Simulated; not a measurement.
**Question.** Each is relaxed and computed with DFT-PBEsol with PAW potentials. Which is the only metal?
(A) SiC, Pnma (Si on 4c, C on 4c)
(B) WC, P-6m2 (W on 1a, C on 1f)
(C) WO3, Pmma (W on 2e, O on 2f, O on 2e, O on 2a)
(D) B4C, R-3m (B on 18h, B on 18h, C on 6c, C on 3b)

**Answer.** B, WC, P-6m2 (W on 1a, C on 1f). WC: metal; WO3: gap 0.59 eV (indirect); B4C: gap 1.46 eV (indirect); SiC: gap 2.49 eV (indirect). Typed or built starts, not in the databases checked: SiC, Pnma (Si on 4c, C on 4c). Not the usual ambient phase: SiC, Pnma (Si on 4c, C on 4c). Standing as an ambient phase not checked: WO3, Pmma (W on 2e, O on 2f, O on 2e, O on 2a); B4C, R-3m (B on 18h, B on 18h, C on 6c, C on 3b). Unstable at this level: WO3, Pmma (W on 2e, O on 2f, O on 2e, O on 2a). All cells were relaxed under the symmetry of their starts (and spin orders); stability against distortions was not tested throughout. Rows with no word on spin ran without spin polarisation. Spin–orbit coupling is left out wherever it is not named.

Potentials: the later of the program's two PAW sets.
